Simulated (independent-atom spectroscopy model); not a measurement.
**X-ray reflectivity of BN / AlAs / BaTiO₃ / SrTiO₃ / GaN**

Simulated: specular X-ray reflectivity by Parratt recursion with Névot-Croce roughness and Henke factors; no beam divergence or background; θ is the grazing angle of incidence, not 2θ. Photon energy 10000 eV; layers from the top.

```
 layer  density (g/cm³)  thickness (nm)  roughness of its top (nm)
    BN             1.88            2.85                        0.7
  AlAs             3.36            1.85                       0.32
BaTiO₃             5.61            7.79                       0.52
SrTiO₃             5.03            2.74                       0.61
   GaN             6.15       substrate                       0.91
```

```tsv
θ (°)	log₁₀ R
0.1	-0.01
0.15	-0.02
0.2	-0.05
0.25	-0.16
0.3	-1.27
0.35	-1.65
0.4	-2.24
0.45	-3.02
0.5	-3.84
0.55	-4.42
0.6	-3.87
0.65	-3.50
0.7	-3.42
0.75	-3.54
0.8	-3.83
0.85	-4.20
0.9	-4.46
0.95	-4.61
1	-4.87
1.05	-5.35
1.1	-6.24
1.15	-6.12
1.2	-5.56
1.25	-5.28
1.3	-5.15
1.35	-5.13
1.4	-5.19
1.45	-5.29
1.5	-5.38
1.55	-5.43
1.6	-5.47
1.65	-5.54
1.7	-5.65
1.75	-5.79
1.8	-5.93
1.85	-6.05
1.9	-6.13
1.95	-6.17
2	-6.21
2.05	-6.26
2.1	-6.34
2.15	-6.44
2.2	-6.56
2.25	-6.68
2.3	-6.79
2.35	-6.89
2.4	-7.00
2.45	-7.11
2.5	-7.25
2.55	-7.39
2.6	-7.53
2.65	-7.65
2.7	-7.74
2.75	-7.82
2.8	-7.90
2.85	-7.98
2.9	-8.05
2.95	-8.11
3	-8.16
3.05	-8.20
```

The reflectivity stays below one half from 0.3° on. Away from its ends the grid shows 2 minima deeper than 0.02 in log₁₀ R, and log₁₀ R is -8.2 at 3.05°.
